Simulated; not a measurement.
A distorted cell of ZrO₂ (polar-ZrO2 type, space group Pca2_1):

```yaml
crystal:
  lattice:
    - [5.32380, 0.00000, 0.00000]
    - [0.00000, 5.09807, 0.00000]
    - [0.00000, 0.00000, 5.12809]
  atoms:
    - { symbol: Zr, position: [0.02851, 0.27404, 0.26608] }
    - { symbol: Zr, position: [0.96728, 0.74249, 0.73368] }
    - { symbol: Zr, position: [0.53272, 0.74249, 0.23368] }
    - { symbol: Zr, position: [0.47149, 0.27404, 0.76608] }
    - { symbol: O, position: [0.35301, 0.04165, 0.08574] }
    - { symbol: O, position: [0.62403, 0.91150, 0.62357] }
    - { symbol: O, position: [0.87597, 0.91150, 0.12357] }
    - { symbol: O, position: [0.14699, 0.04165, 0.58574] }
    - { symbol: O, position: [0.22612, 0.51093, 0.97371] }
    - { symbol: O, position: [0.77406, 0.44169, 0.52922] }
    - { symbol: O, position: [0.72594, 0.44169, 0.02922] }
    - { symbol: O, position: [0.27388, 0.51093, 0.47371] }
```

Computed with PBE (plane waves to 420 eV, PAW, scalar-relativistic). k mesh 5×5×5 (Γ-centred), Fermi-Dirac smearing 0.05 eV. Compression counts positive. ZrO2 is run without spin polarisation. ZrO2 was relaxed with its symmetry unable to fall.

Task: Predict the force on every atom, in eV/Å.

Result: 
```
atom      Fx      Fy      Fz
----  ------  ------  ------
Zr1    0.032  -0.844  -1.239
Zr2    0.062  -0.680   1.254
Zr3   -0.062  -0.680   1.254
Zr4   -0.032  -0.844  -1.239
O5     0.015   0.490   0.136
O6     0.300   0.182  -0.312
O7    -0.300   0.182  -0.312
O8    -0.015   0.490   0.136
O9    -0.381   0.629   0.510
O10    0.248   0.222  -0.348
O11   -0.248   0.222  -0.348
O12    0.381   0.629   0.510
```

Task: What is the stress tensor (GPa)?

Result: 
```
   2.03     0.00     0.00
   0.00     3.24     0.12
   0.00     0.12     2.01
```
The pressure, a third of the trace, is 2.42 GPa.

(A displaced cell: forces are minus the slopes of the energy, force constants its curvatures, and phonons follow from these.)
